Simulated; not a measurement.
**Question.** Formation energy from PBEsol minus that from r²SCAN (eV/atom), each on its own relaxed cell (plane waves, PAW; no spin–orbit coupling, no Hubbard U), over 20 phases of the class «phosphides, arsenides and antimonides»: what sign and size do you expect?

**Answer.** Mean 0.07 eV/atom, median 0.09 eV/atom, mean absolute 0.11 eV/atom; eight in ten lie between -0.07 and 0.21 eV/atom, and 70 % are above zero.

Some cases that may be named, with their rank among the 20 from the lowest: Sb2Au, fluorite or antifluorite type -0.10 eV/atom (rank 1); P2W, Cmc2_1 (P on 4a, P on 4a, W on 4a) -0.08 eV/atom (rank 2); GaSb, P6_3mc (Ga on 2b, Sb on 2b, Ga on 2a, Sb on 2a) 0.11 eV/atom (rank 12); CaZn2Sb2, P-3m1 (Ca on 1a, Zn on 2d, Sb on 2d) 0.12 eV/atom (rank 14); LaP, rock salt 0.26 eV/atom (rank 19); LaSb, rock salt 0.28 eV/atom (rank 20).

The phases are those computed here (of each formula those with measured values and the lowest at some level), not a balanced benchmark, and neither functional is the truth. Pairs that end in unlike spin orders or unlike minima (c/a over 6 % apart, 30 % for weakly bound crystals), magnets with 4f shells, solids of gases and phases set aside for tests are left out.

2 of the phases carry moments, in the orders computed and without U.

Built on a structure type that need not be the filed one of that space group: GaSb, P6_3mc (Ga on 2b, Sb on 2b, Ga on 2a, Sb on 2a). Not the usual ambient phase: GaSb, P6_3mc (Ga on 2b, Sb on 2b, Ga on 2a, Sb on 2a). Standing as an ambient phase not checked: Sb2Au, fluorite or antifluorite type; P2W, Cmc2_1 (P on 4a, P on 4a, W on 4a); CaZn2Sb2, P-3m1 (Ca on 1a, Zn on 2d, Sb on 2d); CaZn2Sb2, P-3m1 (Zn on 2d, Ca on 1a, Sb on 2d); LaP, rock salt; LaSb, rock salt. Unstable at this level: Sb2Au, fluorite or antifluorite type with PBEsol; Sb2Au, fluorite or antifluorite type with r²SCAN. All cells were relaxed under the symmetry of their starts (and spin orders); stability against distortions was not tested throughout. Named crystals with no word on spin ran without spin polarisation. Scalar-relativistic: spin–orbit coupling is off unless named, which matters more the heavier the elements.

Potentials: the later of the program's two PAW sets.

The program is a plane-wave DFT code.

Formation energies count from the lowest solids of the elements computed at the same level, not from gases.
